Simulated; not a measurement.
Polymorphs of C, each relaxed with the unnamed program at the r²SCAN level (PAW):

A: I4_1/amd, a = b = 2.5288 Å, c = 8.6207 Å, α = β = γ = 90.00°

B: R-3m, a = 2.513 Å, b = 2.513 Å, c = 43.342 Å, α = 90.00°, β = 90.00°, γ = 120.00°

C: rhombohedral graphite (R-3m), a = b = 2.4558 Å, c = 10.6412 Å, α = β = 90.00°, γ = 120.00°

D: Im-3m, a = b = c = 4.3679 Å, α = β = γ = 90.00°

E: P6_222, a = 2.6004 Å, b = 2.6004 Å, c = 2.7995 Å, α = 90.00°, β = 90.00°, γ = 120.00°

F: Fd-3m, a = b = c = 9.6115 Å, α = β = γ = 90.00°

Problem. Order them by energy per atom at 0 K (lowest first) at the level r²SCAN.

Solution. C (+0 meV/atom), B (+119 meV/atom), F (+220 meV/atom), D (+561 meV/atom), A (+607 meV/atom), E (+1296 meV/atom)

Problem. Give each one's gap.

Solution. A no gap; B 4.64 eV; C no gap; D 2.53 eV; E 2.24 eV; F 3.96 eV.

Typed or built starts, not in the databases checked: D; E. Not the usual ambient phase: A; B; C; D; E; F. Weakly bound layers, chains or molecules computed without a dispersion correction, so cells and soft constants are ill determined: C. All cells were relaxed under the symmetry of their starts (and spin orders); stability against distortions was not tested throughout.

Energies hold the estimated change up to a 700 eV cutoff; steps of a few meV lie near the error of the meshes.

Potentials: the later of the program's two PAW sets.
